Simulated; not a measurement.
SnTe:
```xyz
2
Lattice="0.0000 3.1871 3.1871 3.1871 0.0000 3.1871 3.1871 3.1871 0.0000" Properties=species:S:1:pos:R:3 pbc="T T T"
Te     0.0000     0.0000     0.0000
Sn     3.1871     3.1871     3.1871
```

Relaxed with r²SCAN.

### Question
Give the charges and volumes of the independent atoms from Bader basins, with the unnamed program at the r²SCAN level (PAW).

### Answer


```
atom  Bader charge (e)  Bader volume (Å³)
----  ----------------  -----------------
Te1              -0.70               38.5
Sn2              +0.70               26.3
```

Space group Fm-3m (rock salt). Symmetry was held in the r²SCAN relaxation. At this level the phase is dynamically unstable (imaginary phonons). Spin–orbit coupling is left out wherever it is not named.

Potentials: the later of the program's two PAW sets.
